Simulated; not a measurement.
AlBRu:
```xyz
6
Lattice="1.6177 -6.7317 0.0000 1.6177 6.7317 0.0000 0.0000 0.0000 3.0566" Properties=species:S:1:pos:R:3 pbc="T T T"
Al     1.6177    -2.6566     0.7641
Al     1.6177     2.6566     2.2924
B      1.6177     0.4038     2.2924
B      1.6177    -0.4038     0.7641
Ru     1.6177     5.4646     2.2924
Ru     1.6177    -5.4646     0.7641
```

Relaxed with r²SCAN.

Give the Bader charges and basin volumes of the independent atoms, r²SCAN in a plane-wave PAW code.



```csv
atom,Bader charge (e),Bader volume (Å³)
Al1,+1.66,6.9
B3,-0.51,7.9
Ru5,-1.16,18.5
```

Space group Cmcm. The start of the workflow was typed in or built on a structure type; neither database checked (COD, Materials Project) lists it. Its standing as an ambient phase is unchecked. Symmetry was held in the r²SCAN relaxation; whether a distortion lowers the energy is not shown. No spin polarisation was allowed.

Potentials: the earlier of the program's two PAW sets. The files were generated under PBE; for other functionals the program regenerates the frozen cores, and for LDA and PBEsol the local potential too.
